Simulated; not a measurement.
Cs:
Space group I4/mmm (No. 139); a = b = 5.581 Å, c = 7.881 Å, α = β = γ = 90.00°

```json
[
 {"atom": "Cs", "site": "2a", "symmetry": "4/mmm", "x": "0.0000", "y": "0.0000", "z": "0.0000"}
]
```
(The calculation used a cell of 1 atom; values per cell refer to that cell.)

Relaxed with r²SCAN+D4.

Q: Which orbitals make up the states near the Fermi level in DFT-r²SCAN+D4 with PAW potentials?

A: Within 0.5 eV of the Fermi level: Cs 6s 80 %, outside the projected shells 20 %. Projections are on Löwdin-orthogonalised atomic valence shells; empty p or d shells of many metals are not among them.

Q: Tabulate the density of states.

A: States/eV per cell of 1 atom, in 0.25 eV bins, energy from the Fermi level.

| E (eV) | total | Cs 6s | Cs 5p |
|---|---|---|---|
| -7.85 | 0.00 | 0.00 | 0.00 |
| -7.60 | 0.00 | 0.00 | 0.00 |
| -7.35 | 0.00 | 0.00 | 0.00 |
| -7.10 | 0.00 | 0.00 | 0.00 |
| -6.85 | 0.00 | 0.00 | 0.00 |
| -6.60 | 0.00 | 0.00 | 0.00 |
| -6.35 | 0.00 | 0.00 | 0.00 |
| -6.10 | 0.00 | 0.00 | 0.00 |
| -5.85 | 0.00 | 0.00 | 0.00 |
| -5.60 | 0.00 | 0.00 | 0.00 |
| -5.35 | 0.00 | 0.00 | 0.00 |
| -5.10 | 0.00 | 0.00 | 0.00 |
| -4.85 | 0.00 | 0.00 | 0.00 |
| -4.60 | 0.00 | 0.00 | 0.00 |
| -4.35 | 0.00 | 0.00 | 0.00 |
| -4.10 | 0.00 | 0.00 | 0.00 |
| -3.85 | 0.00 | 0.00 | 0.00 |
| -3.60 | 0.00 | 0.00 | 0.00 |
| -3.35 | 0.00 | 0.00 | 0.00 |
| -3.10 | 0.00 | 0.00 | 0.00 |
| -2.85 | 0.00 | 0.00 | 0.00 |
| -2.60 | 0.00 | 0.00 | 0.00 |
| -2.35 | 0.00 | 0.00 | 0.00 |
| -2.10 | 0.00 | 0.00 | 0.00 |
| -1.85 | 0.00 | 0.00 | 0.00 |
| -1.60 | 0.16 | 0.16 | 0.00 |
| -1.35 | 0.32 | 0.31 | 0.00 |
| -1.10 | 0.44 | 0.43 | 0.01 |
| -0.85 | 0.56 | 0.54 | 0.01 |
| -0.60 | 0.69 | 0.66 | 0.01 |
| -0.35 | 0.85 | 0.78 | 0.01 |
| -0.10 | 1.06 | 0.94 | 0.01 |
| 0.15 | 1.37 | 1.11 | 0.01 |
| 0.40 | 1.49 | 0.94 | 0.00 |
| 0.65 | 1.69 | 0.31 | 0.00 |
| 0.90 | 1.57 | 0.34 | 0.00 |
| 1.15 | 2.94 | 0.23 | 0.00 |
| 1.40 | 3.57 | 0.04 | 0.00 |
| 1.65 | 2.25 | 0.03 | 0.00 |
| 1.90 | 1.69 | 0.01 | 0.00 |
| 2.15 | 1.33 | 0.01 | 0.00 |
| 2.40 | 1.19 | 0.06 | 0.00 |
| 2.65 | 2.68 | 0.15 | 0.00 |
| 2.90 | 4.45 | 0.12 | 0.00 |
| 3.15 | 1.73 | 0.05 | 0.00 |
| 3.40 | 1.78 | 0.04 | 0.00 |
| 3.65 | 2.60 | 0.10 | 0.00 |
| 3.90 | 3.23 | 0.11 | 0.00 |
| 4.15 | 2.15 | 0.04 | 0.00 |
| 4.40 | 2.95 | 0.04 | 0.00 |
| 4.65 | 4.83 | 0.09 | 0.00 |

The first step of the workflow began from a Materials Project structure, measured or hypothetical; the Crystallography Open Database files this formula in space group No. 225, but the cells were not matched. It is not the phase usual at ambient conditions (space group No. 229). The cell lies within 0.08 Å of space group Fm-3m (fcc (Cu type)), so the lower symmetry may be a remainder of the relaxation. The cell was relaxed with r²SCAN+D4 under the symmetry of its start; its stability against distortions is not shown here. The pairwise dispersion correction was not fitted to metals. Axis ratios of metals converge slowly with the k-mesh, so a and c are less sure than the volume. Spin–orbit coupling is left out wherever it is not named.

Potentials: the later of the program's two PAW sets.
